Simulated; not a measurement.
Hypothetical SnS relaxed from an MnP-type cell (Pnma, No. 62; Sn on 4c, S on 4c; not the layered GeS-type structure of real SnS) at seven volumes, HSE06 (plane waves, PAW), shape and atoms relaxed at each. One row is withheld.

```
V (Å³/atom)  P (GPa)
-----------  -------
22.849          3.15
23.602          1.76
24.355          0.74
25.109          0.00
25.862             ?
26.615         -0.80
27.369         -1.01
```

Problem. Fit the shown pressures and predict the withheld one.

Solution. Third-order Birch–Murnaghan: P = (3/2)B₀(x^(7/2) − x^(5/2))[1 + (3/4)(B′ − 4)(x − 1)] with x = (V₀/V)^(2/3). Least squares on the six rows gives V₀ = 25.120 Å³/atom, B₀ = 20.13 GPa, B′ = 11.49. At V = 25.862, x = 0.9808 and P = -0.49 GPa. The run itself gave -0.49 GPa.

Symmetry was held in the HSE06 relaxation. The volume grew by 49 % from the MnP-type starting cell, over a PBEsol relaxation and then the HSE06 one. Scalar-relativistic: spin–orbit coupling is off unless named, which matters more the heavier the elements.

Potentials: the later of the program's two PAW sets.
